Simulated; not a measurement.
Input:

Input:
```yaml
crystal:
  lattice:
    - [0.0, 2.8258476739, 2.8258476739]
    - [2.8258476739, 0.0, 2.8258476739]
    - [2.8258476739, 2.8258476739, 0.0]
  atoms:
    - { symbol: As, position: [0.0, 0.0, 0.0] }
    - { symbol: In, position: [0.5, 0.5, 0.5] }
kpoints:
  mp_grid: { grid: [13, 13, 13] }
  band_path:
    path:
      - [[0.0, 0.0, 0.0], [0.5, 0.0, 0.5], [0.625, 0.25, 0.625]]  # Γ-X-U
      - [[0.375, 0.375, 0.75], [0.0, 0.0, 0.0], [0.5, 0.5, 0.5], [0.5, 0.25, 0.75], [0.5, 0.0, 0.5]]  # K-Γ-L-W-X
    npoints: 18
basis: { xc_grid: 2 }
hamiltonian:
  xc: pbesol
  pseudopotentials: { kind: paw }
scf:
  n_extra_bands: 8
  convergence: { dr2_threshold: 0.0000000001 }
  occupations: { method: gaussian, width: 0.05 }
checkpoint: { write: metal.run }
output:
  forces: true
  stress: true
  eigenvalues: true
  cutoff_correction: 700 eV
  dos:
    e_range: [-15.0, 12.0]
    de: 0.05
    nscf_kmesh: { grid: [19, 19, 19] }
    projected: { site_lists: { cell: [As, In] } }
```

Output (shortened):

```
Pseudopotential: As, paw, valence charge 15
Pseudopotential: In, paw, valence charge 13
Functional definition: PBEsol
Crystal: 2 atoms, lattice volume = 45.131 Å³
Basis set: ecut = 420 eV, 893 PW (Γ), exchange–correlation on 54×54×54 points (8 copies of the dense FFT grid, shifted against one another)
Bands: 22, of which v1, the nominal top of the filled ones, is band 14 counted from 1 (13 counted from 0)
Symmetry: 48 space group operations
Space group: Fm-3m (ITA 225), of the structure as read, at distance tolerance 3.6e-5 Å
k-points: 84 of 2197
SCF iter   1: F=—  HF=-10338.559246 eV  |F-HF|=—  |Δ(HF+E_count)|=         —  Δρ=4.80e-3  dr2=1.50e-2  ethr=1.77e-3  ⟨swp⟩=5.7  Hψ=8968  notcnv=0  defer=4
preconditioner: auto → Kerker (q_TF=auto, 2.520 Å⁻¹)
SCF iter   2: F=—  HF=-10338.554625 eV  |F-HF|=—  |Δ(HF+E_count)|=   4.62e-3  Δρ=2.85e-3  dr2=5.23e-3  ethr=5.35e-5  ⟨swp⟩=1.6  Hψ=2644  notcnv=0  defer=164
SCF iter   3: F=—  HF=-10338.553230 eV  |F-HF|=—  |Δ(HF+E_count)|=   1.39e-3  Δρ=8.24e-4  dr2=4.40e-4  ethr=1.87e-5  ⟨swp⟩=2.4  Hψ=2821  notcnv=0  defer=164
SCF iter   4: F=—  HF=-10338.553104 eV  |F-HF|=—  |Δ(HF+E_count)|=   1.26e-4  Δρ=4.28e-4  dr2=6.23e-5  ethr=1.57e-6  ⟨swp⟩=2.0  Hψ=2813  notcnv=0  defer=164
SCF iter   5: F=—  HF=-10338.553116 eV  |F-HF|=—  |Δ(HF+E_count)|=   1.16e-5  Δρ=1.50e-4  dr2=1.01e-5  ethr=2.22e-7  ⟨swp⟩=2.5  Hψ=2813  notcnv=0  defer=164
SCF iter   6: F=—  HF=-10338.553116 eV  |F-HF|=—  |Δ(HF+E_count)|=   3.99e-7  Δρ=9.52e-5  dr2=2.47e-6  ethr=3.62e-8  ⟨swp⟩=2.0  Hψ=2820  notcnv=0  defer=164
SCF iter   7: F=—  HF=-10338.553116 eV  |F-HF|=—  |Δ(HF+E_count)|=   2.44e-7  Δρ=2.49e-5  dr2=2.29e-7  ethr=8.80e-9  ⟨swp⟩=3.0  Hψ=3218  notcnv=0  defer=164
SCF iter   8: F=—  HF=-10338.553116 eV  |F-HF|=—  |Δ(HF+E_count)|=   5.98e-8  Δρ=3.01e-6  dr2=4.06e-9  ethr=8.19e-10  ⟨swp⟩=2.0  Hψ=2768  notcnv=0  defer=164
SCF iter   9: F=-10338.553116 eV  HF=-10338.553116 eV  |F-HF|=1.46e-11  |Δ(HF+E_count)|=  1.06e-10  Δρ=2.55e-7  dr2=3.38e-11  ethr=1.00e-12  ⟨swp⟩=7.2  Hψ=9080  notcnv=0
SCF 1 converged in 9 iterations: F = -10338.553116 eV  dr2 = 3.38e-11
NSCF: frozen V_eff on 110 k-points
NSCF: frozen V_eff on 220 k-points
SCF converged after 9 iterations
Free energy (F): -10338.553116 eV
Harris-Foulkes:  -10338.553116 eV  (|F-HF|=1.46e-11)
Internal energy: -10338.551404 eV  (E = F + TS)
E sigma→0 (E₀):  -10338.552260 eV
Entropy (-TS):   -0.001712 eV (-0.856 meV/atom)
Estimated correction to a cutoff of 700 eV: -0.002427 eV
Fermi energy:    10.439039 eV
--- Per-component energies (eV) ---
  E_band       = -240.244884
  E_kinetic    = 346.517030
  E_local      = -2712.723844  (includes V_loc(G=0)·N_el)
  E_nonlocal   = -300.018368
  E_hartree    = 1338.314332
  E_xc         = -292.515408
  E_vxc        = -179.589740  (∫ρ·V_xc dr)
  E_paw        = -5876.656392  (= ΣΔE_a)
  E_vpaw       = -71.058830  (= ΣTr[D̂ρ^β])
  E_aug_tail   = 0.000033  (compensation charges beyond the density's cutoff)
  E_ewald      = -2842.671117
  E_core_change = 1.202331  (= ΣΔE_core)
  E_smearing   = -0.001712  (= −TS)
  E_closure    = 0.000000  (closes the sum)
  Σ components = -10338.553116   (vs F -10338.553116, Δ=0.00e0)
  [band-id]    e_kinetic+e_local+e_nonlocal+2·e_hartree+e_vxc+e_vpaw+e_augmentation_tail = -240.245055   (vs E_band -240.244884, Δ=-1.71e-4)
--- Forces (eV/Å), atoms counted from 1 ---
  atom   1  As     0.00000000     0.00000000     0.00000000
  atom   2  In     0.00000000     0.00000000     0.00000000
  max |Σ_I F_I| component: 0.0 eV/Å
--- Stress (GPa, compression-positive) ---
       -0.000099       0.000000       0.000000
        0.000000      -0.000099       0.000000
        0.000000       0.000000      -0.000099
  P = ⅓ Tr σ = -0.0001 GPa (-0.001 kbar)
--- Band table (eV; the first three rows and the last of 84) ---
  k-point 0: bands = ["-24.6820", "-24.6820", "-24.6743", "-24.6743", "-24.6743", "-3.8280", "-3.8280", "-3.8043", "-3.8043", "-3.8043", "-2.0017", "10.1468", "10.2656", "10.2656", "10.2656", "17.7052", "17.7052", "17.7052", "18.2129", "18.2129", "18.2129", "19.1356"]
  k-point 1: bands = ["-24.6819", "-24.6819", "-24.6743", "-24.6743", "-24.6743", "-3.8309", "-3.8309", "-3.8045", "-3.8013", "-3.8013", "-1.9327", "8.9513", "10.2768", "10.2768", "11.3484", "17.0152", "17.4313", "17.4313", "18.0952", "18.0952", "18.2343", "19.9457"]
  k-point 2: bands = ["-24.6819", "-24.6819", "-24.6742", "-24.6741", "-24.6741", "-3.8403", "-3.8403", "-3.8055", "-3.7915", "-3.7915", "-1.7285", "7.6680", "10.3140", "10.3140", "12.2446", "16.2675", "16.5158", "16.5158", "18.0549", "18.4581", "18.4581", "21.5241"]
  k-point 83: bands = ["-24.6822", "-24.6812", "-24.6738", "-24.6735", "-24.6725", "-4.0689", "-3.8406", "-3.7928", "-3.7754", "-3.7104", "0.8423", "5.3732", "6.6707", "6.6855", "12.7310", "14.7315", "16.9884", "17.8422", "21.2129", "21.4591", "25.1226", "25.4879"]
```

Cost: roughly 10 core-seconds on shared cores.

A made-up cell: these elements were put on the sites of a structure type; the Crystallography Open Database copy checked does not list it. It is not the phase usual at ambient conditions (space group No. 216). The cell was relaxed with PBEsol under the symmetry of its start; of distortions, only those at the zone centre were tested. Spin–orbit coupling is left out wherever it is not named.

Potentials: the later of the program's two PAW sets.

The program is a plane-wave DFT code.
